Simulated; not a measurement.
**PaIn2 (MoSi2-type structure)**

Level of theory: DFT, PBE+U (U_eff = 3 eV on Pa 5f), scalar-relativistic, collinear spin; plane waves to 420 eV with PAW datasets, 6×6×6 k-mesh, Gaussian smearing of 0.05 eV. The datasets are the program's generated set soft_2.

```xyz
3
Lattice="-1.8359 1.8359 6.0068 1.8359 -1.8359 6.0068 1.8359 1.8359 -6.0068" Properties=species:S:1:pos:R:3 pbc="T T T"
Pa    0.0000    0.0000    0.0000
In    0.0000    0.0000    3.8645
In    0.0000    0.0000    8.1492
```

This is a trial structure made by placing the elements on a prototype's sites, so it needn't be the stable form.

Starting moments: Pa 1.1 μB on each such atom, all parallel.

The open shells were started in several ways at this geometry.

**Question.** Which starts reach the lowest state found, and how high do the others end?
- carried from the relaxation
- from atoms, symmetry kept, no search for lower states

**Answer.** 
```tsv
start	above the lowest (meV/atom)	gap on the mesh (eV)	P (GPa)	largest spin moment (μB)	natural occupations	electrons by representation
carried from the relaxation	0.0	metal	0.3	0.98	Pa1 up: 0.02 0.02 0.03 0.03 0.03 0.04 0.97; Pa1 down: 0.01 0.01 0.02 0.02 0.02 0.03 0.03	1.0 in A2u
from atoms, symmetry kept, no search for lower states	41.3	metal	0.3	1.03	Pa1 up: 0.01 0.01 0.03 0.03 0.04 0.05 0.97; Pa1 down: 0.01 0.01 0.02 0.02 0.02 0.03 0.03	1.0 in T1u
```

1 of 2 starts end within 2 meV/atom of the lowest state.

Representations are the program's labels for the first open shell's part-filled spin channel, by the site's point group or the nearest higher one; shares under 0.25 are left out.

Of the lowest state: With a Hubbard U or exact exchange the result depends on the state in which the open shell ends, and a lower one can't be excluded. No spin–orbit coupling, a notable omission for heavy elements. Site moments are of spin, integrated over atomic spheres. Outside insulating oxides and halides a U of this size tends to overlocalise the f electrons and swell the cell by several per cent or more; the magnetism that it makes in a metal isn't a prediction either. The k-mesh is coarse, so small energy differences aren't converged.

Cost: 3 of the runs behind this (inputs of 3 atoms) needed 5.9 s to 1.8 min of wall time each, on 2 threads (processor not recorded). The program was a development build.
